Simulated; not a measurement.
AlNi (CsCl type), relaxed with LDA (plane waves, PAW): a = 2.8323 Å, b = 2.8323 Å, c = 2.8323 Å, α = 90.00°, β = 90.00°, γ = 90.00°.

| Quantity | Value |
|---|---|
| ΔH_f (eV/atom) | -0.71 |
| B₀ by P(V) fit (GPa) | 186 |
| K_Hill (GPa) | 186 |
| G_Hill (GPa) | 83.7 |
| highest Γ mode, no LO–TO term (cm⁻¹) | 307 |
| Θ_D (K) | 541 |

**Question.** The same phase is relaxed and computed with r²SCAN in the same code. What are the cell and these values now?

**Answer.** a = b = c = 2.8635 Å, α = β = γ = 90.00°.

* **ΔH_f (eV/atom)**: -0.68
* **B₀ by P(V) fit (GPa)**: 177
* **K_Hill (GPa)**: 177
* **G_Hill (GPa)**: 83.8
* **highest Γ mode, no LO–TO term (cm⁻¹)**: 308
* **Θ_D (K)**: 544

All cells were relaxed under the symmetry of their starts (and spin orders); stability against distortions was not tested throughout. Rows with no word on spin ran without spin polarisation.

Potentials: the earlier of the program's two PAW sets. The files were generated under PBE; for other functionals the program regenerates the frozen cores, and for LDA and PBEsol the local potential too.

The program is a plane-wave DFT code.

Formation energies count from the lowest solids of the elements computed at the same level, not from gases.
